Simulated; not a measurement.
Values for one crystal, relaxed and computed with an electronic-structure code at the r²SCAN level (PAW); other levels are named.

- Volume per atom: 12.90 Å³
- Band gap: 2.56 eV (direct)
- Bulk modulus (Birch–Murnaghan fit): 56.0 GPa
- Pressure derivative B′: 5.6
- Electron effective mass with spin–orbit coupling: 2.7, 2.7, 3.2 mₑ (principal values)
- Hole effective mass with spin–orbit coupling: 3.9, 7.9, 7.9 mₑ (principal values)
- Electron effective mass: 2.7, 2.7, 3.1 mₑ (principal values)

Q: Which of these materials gives this?
A) LiF, rock salt
B) K2LiRhF6, Fm-3m (K on 8c, Li on 4b, Rh on 4a, F on 24e)
C) SiO2, P6_222 (Si on 3c, O on 6j)
D) Li2O, anti-fluorite

A: B, K2LiRhF6, Fm-3m (K on 8c, Li on 4b, Rh on 4a, F on 24e)

The first step of the workflow began from a Materials Project structure, measured or hypothetical; the Crystallography Open Database copy checked does not list it. Whether it is the stable phase at ambient conditions was not checked. Symmetry was held in the r²SCAN relaxation; whether a distortion lowers the energy is not shown. No spin polarisation was allowed. Scalar-relativistic: spin–orbit coupling is off unless named, which matters more the heavier the elements.

Potentials: the later of the program's two PAW sets.
